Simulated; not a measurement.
**Question.** Each is relaxed and computed with plane-wave PAW PBEsol. Which is the only metal?
A. Si2Mo, MoSi2 or CaC2 type
B. MgCu2SiS4, Pmn2_1 (Pearson symbol oP16)
C. SiO2, P4_2/nmc (Si on 2a, O on 4d)
D. CsAlMo2O8, P-3m1 (Pearson symbol hP12)

**Answer.** A, Si2Mo, MoSi2 or CaC2 type. Si2Mo: metal; SiO2: gap 5.03 eV (indirect); CsAlMo2O8: gap 3.96 eV; MgCu2SiS4: gap 1.73 eV (direct). Constructed cells (a structure type filled with these elements, in neither database checked): SiO2, P4_2/nmc (Si on 2a, O on 4d). Not the usual ambient phase: SiO2, P4_2/nmc (Si on 2a, O on 4d). Standing as an ambient phase not checked: CsAlMo2O8, P-3m1 (Pearson symbol hP12); MgCu2SiS4, Pmn2_1 (Pearson symbol oP16). All cells were relaxed under the symmetry of their starts (and spin orders); stability against distortions was not tested throughout. Rows with no word on spin ran without spin polarisation. Spin–orbit coupling is left out wherever it is not named.

Potentials: the later of the program's two PAW sets.
